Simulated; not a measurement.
AlAg (rock salt, Fm-3m), the unnamed program at the PBEsol level (PAW), all energies at zero smearing, with the estimated change up to a 700 eV cutoff added, with one set of potentials and settings (totals compare only within such a set). Cell of 2 atoms (1 Ag, 1 Al): -8046.339 eV.

| element | reference phase | E (eV/atom) |
|---|---|---|
| Ag | P6_3/mmc, 4 atoms in the cell | -7522.3024 |
| Al | Fm-3m, 1 atoms in the cell | -524.5512 |

Formation energy per atom, worked out: (-8046.339 − 1×(-7522.3024) − 1×(-524.5512))/2 = 0.257 eV/atom (25 kJ per mol of atoms), at 0 K, without zero-point energy or fitted corrections.

The start of the workflow was typed in or built on a structure type; neither database checked (COD, Materials Project) lists it. Whether it is the stable phase at ambient conditions was not checked. The PBEsol relaxation kept the symmetry of its start. At this level the phase is mechanically unstable. No spin polarisation was allowed. The volume moved by 18 % from the start of the relaxation. Its formation energy is positive at this level, so the cell may be metastable or incomplete. The references are the lowest solids computed at this level, not always the standard phases.

Potentials: the earlier of the program's two PAW sets. The files were generated under PBE; for other functionals the program regenerates the frozen cores, and for LDA and PBEsol the local potential too.
